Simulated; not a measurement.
Relaxed-ion elastic tensor of AlNi (CsCl type, Pm-3m) in GPa (Voigt order), PBEsol in a plane-wave PAW code; density 6.07 g/cm³, 11.72 Å³ per atom.

```
224  147  147  0.0  0.0  0.0
147  224  147  0.0  0.0  0.0
147  147  224  0.0  0.0  0.0
0.0  0.0  0.0  128  0.0  0.0
0.0  0.0  0.0  0.0  128  0.0
0.0  0.0  0.0  0.0  0.0  128
```

Problem. Is the crystal mechanically stable?

Solution. Yes: the smallest eigenvalue of C is 76.8 GPa.

Problem. Work out the Voigt, Reuss and Hill averages.

Solution. K_V = 173, K_R = 173, K_H = 173; G_V = 92.1, G_R = 66.2, G_H = 79.2 GPa.

Problem. Give Young's modulus, Poisson's ratio, Pugh's ratio and the universal anisotropy index.

Solution. E = 9KG/(3K + G) = 206 GPa; ν = 0.30; K/G = 2.18 (ductile by the Pugh limit of 1.75); A_U = 5G_V/G_R + K_V/K_R − 6 = 1.96.

Problem. Estimate the sound speeds and the Debye temperature.

Solution. v_l = √((K + 4G/3)/ρ) = 6770 m/s, v_t = √(G/ρ) = 3610 m/s, mean 4030 m/s; Θ = (h/k)(3n/4πV)^(1/3) v_m = 529 K.

Problem. Give the Zener ratio and Young's modulus along [100], [110] and [111].

Solution. A = 2C44/(C11 − C12) = 3.33; 1/E = S11 − 2(S11 − S12 − S44/2)Γ with Γ = 0, 1/4, 1/3 gives 107, 210, 308 GPa.

The PBEsol relaxation kept the symmetry of its start; of distortions, only those at the zone centre were tested. The workflow began spin-polarised and lost its moments. As this level gives no gap, shear constants depend on the k-mesh and smearing (Fermi–Dirac, 0.1 eV here).

Potentials: the earlier of the program's two PAW sets. The files were generated under PBE; for other functionals the program regenerates the frozen cores, and for LDA and PBEsol the local potential too.
